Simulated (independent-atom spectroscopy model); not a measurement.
Calculated thin-foil intensities (RBEB ionisation, xraylib yields and rates) for an ideal detector. Only a fixed set of main lines is modelled (Kα, Kβ; from Sc Lℓ, Lη, Lα, Lβ1-4,6,15, Lγ1-3; from Gd Mα and Mβ, which are rough), and Siegbahn partners within 80 eV are merged at their weighted mean. Lines under 0.5 % are left out. Conditions: 100 keV beam, spectrum up to 20 keV.

Question: Which composition gives this spectrum?

```csv
energy (keV),relative intensity
0.743,1.9
0.851,26.1
0.868,7.2
0.940,1.4
2.010,100.0
2.136,4.4
7.472,24.5
8.265,3.3
```

In this model the signal per atom, relative to the largest, is 1.00 for the peak at 0.851, 0.956 for the peak at 2.010.

A. Ni₁₂P₅
B. Ni₃P
C. NiP₄
D. Ni₂P

Answer: C. Assignments: 0.743 Ni Lℓ, 0.851 Ni Lα1,2, 0.868 Ni Lβ1, 0.940 Ni Lβ3,4, 2.010 P Kα1,2, 2.136 P Kβ1,3, 7.472 Ni Kα1,2, 8.265 Ni Kβ1,3. Intensity over signal per atom gives Ni 26.1/1.00 ≈ 26, P 100.0/0.956 ≈ 100, in the ratio 1 : 4.
